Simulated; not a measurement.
**How far is this Sr₄NbO from the hull?**

Level of theory: DFT PBE, scalar-relativistic, plane waves, PAW. Settings: cutoff 420 eV, Γ-centred meshes spaced at most about 0.3 Å⁻¹, and about 0.25 Å⁻¹ or finer for metals (2π included), Gaussian smearing. No spin polarisation.

The zero of energy is the elements' standard structures at the same level (O₂ as a molecule); no fitted shifts are applied.

These are static total energies at zero pressure. A magnetic state wasn't ruled out in cells without spin, among them Sr4NbO P4/mmm.

The competitors are the elements and 22 reference phases of this chemical system (from databases or known types, among them Nb12O29, Nb2O3, Nb2O5, Nb2O7, Nb3O, Nb4O5, NbO, NbO2), relaxed at the same level; some compounds that the Crystallography Open Database lists (Sr5Nb5O16) aren't among them, so the margin is a lower bound.

The candidate was reached from: Ti4CuAg type (P4/mmm).

```xyz
6
Lattice="3.3880 0.0000 0.0000 0.0000 3.3880 0.0000 0.0000 0.0000 15.4475" Properties=species:S:1:pos:R:3 pbc="T T T"
Sr    1.6940    1.6940    1.5453
Sr    0.0000    0.0000   10.2225
Sr    0.0000    0.0000    5.2249
Sr    1.6940    1.6940   13.9022
Nb    1.6940    1.6940    7.7237
O     0.0000    0.0000    0.0000
```

The lowest competing mixture at this composition:

```tsv
phase	space group	source	share of atoms	ΔE_f (eV/atom)
Sr	-	element	0.5000	0.000
Nb	-	element	0.1667	0.000
SrO	Fm-3m (No. 225)	COD	0.3333	-2.719
```

Question: What are the hull's energy here, the candidate's formation energy and its margin?

Answer: The hull lies at -0.906 eV/atom, the weighted sum of the last column. The candidate has -0.194 eV/atom, which is at least 0.71 eV/atom above it. The candidate matches no cell in the subsets of the Crystallography Open Database and the Materials Project at hand. A phase this far over the hull is unlikely to be made. Shaken at random and relaxed again on a coarse mesh it fell by about 179 meV/atom, so it probably isn't a firm minimum.
